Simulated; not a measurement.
In plane-wave PAW r²SCAN, TiC in the hexagonal phase (P6_3/mmc; Ti on 2c, C on 2d) relaxes to a = 3.605 Å, c = 4.286 Å. C has 5 nearest neighbours from 2.08 Å (trigonal bipyramidal). Its formation energy from the elements is -0.74 eV/atom, with no fitted shifts.

Electronic character: metallic (no gap).

An equation-of-state fit gives a bulk modulus of 203 GPa. The relaxed-ion elastic constants in GPa are C11 = 271, C12 = 208, C13 = 96.6, C33 = 523, C44 = 155. The elastic constants imply a Debye temperature near 667 K. Bader charges are Ti +1.80, C -1.80 e.

The start of the workflow was typed in or built on a structure type; neither database checked (COD, Materials Project) lists it. It is not the phase usual at ambient conditions (space group No. 225). The r²SCAN relaxation kept the symmetry of its start; whether a distortion lowers the energy is not shown. No spin polarisation was allowed. The volume moved by -16 % from the start of the relaxation. As this level gives no gap, shear constants depend on the k-mesh and smearing (Fermi–Dirac, 0.1 eV here). The references are the lowest solids computed at this level, not always the standard phases.

Potentials: the earlier of the program's two PAW sets. The files were generated under PBE; for other functionals the program regenerates the frozen cores, and for LDA and PBEsol the local potential too.
